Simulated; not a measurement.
Ni₃Sn₂S₂:
```yaml
crystal:
  lattice:
    - [2.71161, 1.56555, 4.34232]
    - [-2.71161, 1.56555, 4.34232]
    - [0.00000, -3.13110, 4.34232]
  atoms:
    - { symbol: Sn, position: [0.50000, 0.50000, 0.50000] }
    - { symbol: S, position: [0.21879, 0.21879, 0.21879] }
    - { symbol: S, position: [0.78121, 0.78121, 0.78121] }
    - { symbol: Sn, position: [0.00000, 0.00000, 0.00000] }
    - { symbol: Ni, position: [0.00000, 0.50000, 0.50000] }
    - { symbol: Ni, position: [0.50000, 0.00000, 0.50000] }
    - { symbol: Ni, position: [0.50000, 0.50000, 0.00000] }
```

Relaxed with PBEsol. Special points in fractions of this cell's reciprocal vectors: Γ (0.000, 0.000, 0.000); T (0.500, 0.500, 0.500); H2 (0.747, 0.253, 0.500); H0 (0.500, -0.253, 0.253); L (0.500, 0.000, 0.000); S0 (0.377, -0.377, 0.000); S2 (0.623, 0.000, 0.377); F (0.500, 0.000, 0.500).

### Question
List the band energies nearest the Fermi level at these points for DFT-PBEsol with spin–orbit coupling with PAW potentials.

### Answer
In eV from the Fermi level; about four levels below and three above (degenerate sets whole), none deeper than 8.9 eV; points with the same levels are listed once.

```json
[
 {"k": "Γ", "below": "-0.39 -0.39 -0.37 -0.37", "above": "0.15 0.15 2.90 2.90"},
 {"k": "T", "below": "-0.30 -0.30 -0.24 -0.24", "above": "0.85 0.85 2.61 2.61"},
 {"k": "H2", "below": "-0.46 -0.46 -0.28 -0.28", "above": "1.25 1.25 1.95 1.95"},
 {"k": "L", "below": "-0.37 -0.37 -0.25 -0.25", "above": "0.04 0.04 1.06 1.06"},
 {"k": "S0", "below": "-0.71 -0.71 -0.13 -0.13", "above": "1.25 1.25 1.42 1.42"},
 {"k": "F", "below": "-1.29 -1.29 -0.75 -0.75", "above": "0.18 0.18 0.63 0.63"}
]
```

Space group R-3m. The workflow started from an entry of the Crystallography Open Database (COD). Whether it is the stable phase at ambient conditions was not checked. Symmetry was held in the PBEsol relaxation; its stability against distortions is not shown here. The workflow began spin-polarised and lost its moments.

Potentials: the later of the program's two PAW sets.
